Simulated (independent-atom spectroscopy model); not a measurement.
Ion backscattering of Sr₂Ti₂Bi₂OF₂

Material: Sr₂Ti₂Bi₂OF₂, density 6.572 g/cm³ (from a DFT-relaxed cell). Calculated for a thin film: kinematic factor at the mean atomic weight, Rutherford cross section in the laboratory frame with L'Ecuyer screening, area = atoms × cross section. Energy loss, isotope splitting and nuclear resonances are left out, resolution is ideal, and atoms about as light as the ion give no peak.

Input settings:

```yaml
task: "rbs"
elements: ["Sr", "Ti", "Bi", "O", "F"]
counts: [2, 2, 2, 1, 2]
density: 6.572   # g/cm^3
ion: "He"
ion_energy: 1.0   # MeV
scattering_angle: 150   # deg
```

Conditions: 1 MeV ⁴He ions, scattering angle 150°.

```
energy (keV)  assignment  relative intensity  kinematic factor  cross section (b/sr)
         385           O                0.43            0.3848                 0.340
         450           F                 1.1            0.4498                 0.445
         731          Ti                 7.2            0.7314                  2.83
         843          Sr                21.4            0.8431                  8.46
         931          Bi               100.0            0.9310                  39.5
```
